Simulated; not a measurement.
A starting guess for CdO:

```
CELL_PARAMETERS angstrom
      2.87000     0.00000     0.00000
      0.00000     2.87000     0.00000
      0.00000     0.00000     2.87000
ATOMIC_POSITIONS crystal
  Cd 0.00000 0.00000 0.00000
  O  0.50000 0.50000 0.50000
```

**Question.** What pressure does PBEsol in a plane-wave PAW code find here?

**Answer.** 1.8 GPa.

**Question.** Cell and atoms are relaxed under the start's symmetry. What changes?

**Answer.** The volume grows by 1.1 % and the energy changes by -1 meV/atom; space group Pm-3m. Structure at the end of this first relaxation, on a coarse k-mesh:
```
CELL_PARAMETERS angstrom
      2.88083     0.00000     0.00000
      0.00000     2.88083     0.00000
      0.00000     0.00000     2.88083
ATOMIC_POSITIONS crystal
  Cd 0.00000 0.00000 0.00000
  O  0.50000 0.50000 0.50000
```

The start of the workflow was typed in or built on a structure type; neither database checked (COD, Materials Project) lists it. It is not the phase usual at ambient conditions (space group No. 225). The PBEsol relaxation kept the symmetry of its start. At this level the phase is mechanically unstable.

Potentials: the earlier of the program's two PAW sets. The files were generated under PBE; for other functionals the program regenerates the frozen cores, and for LDA and PBEsol the local potential too.
